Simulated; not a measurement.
# Profile along the B–As line in hypothetical BAs (space group Pnma)

hypothetical BAs (space group Pnma)

Space group Pnma (No. 62); a = 6.5873 Å, b = 3.4054 Å, c = 5.6651 Å, α = β = γ = 90.00°

| atom | site | symmetry | x | y | z |
|---|---|---|---|---|---|
| B | 4c | .m. | 0.3399 | 0.2500 | 0.0992 |
| As | 4c | .m. | 0.1632 | 0.2500 | 0.3913 |

Fields along a shortest B–As line of a (100) plane (2.07 Å), from B to As, interpolated on the slice's grid (step about 0.3 Å). These are PBEsol (plane waves to 420 eV, PAW, scalar-relativistic) values and carry that method's errors. k mesh 5×10×6. Inside the PAW spheres the values are not all-electron values, and peaks at nuclei hang on which shells count as valence. BAs was placed on the given prototype; in this space group it isn't among the measured cells at hand, so it is a hypothetical phase, unless it forms under other conditions; the measured ambient cells at hand have space group No. 216. BAs was relaxed with its symmetry unable to fall.

| distance from B (Å) | valence electron density (e/Å³) | electron localisation function |
|---|---|---|
| 0.00 | 0.24 | x |
| 0.21 | 0.40 | x |
| 0.41 | 0.73 | 0.37 |
| 0.62 | 0.78 | 0.80 |
| 0.83 | 0.75 | 0.89 |
| 1.03 | 0.78 | 0.86 |
| 1.24 | 1.07 | 0.74 |
| 1.45 | 2.77 | 0.54 |
| 1.66 | 10.12 | 0.25 |
| 1.86 | 25.11 | x |
| 2.07 | 33.91 | x |

x: too close to a nucleus for the ELF to mean much.

Density on the B–As line (2.07 Å) at its local density minimum between the atoms, 0.9 Å from B: 0.75 e/Å³ (the valence density is lower still at the B nucleus). ELF at that point: 0.9. ELF maximum in the middle third of the B–As line: 0.89, 0.8 Å from B.
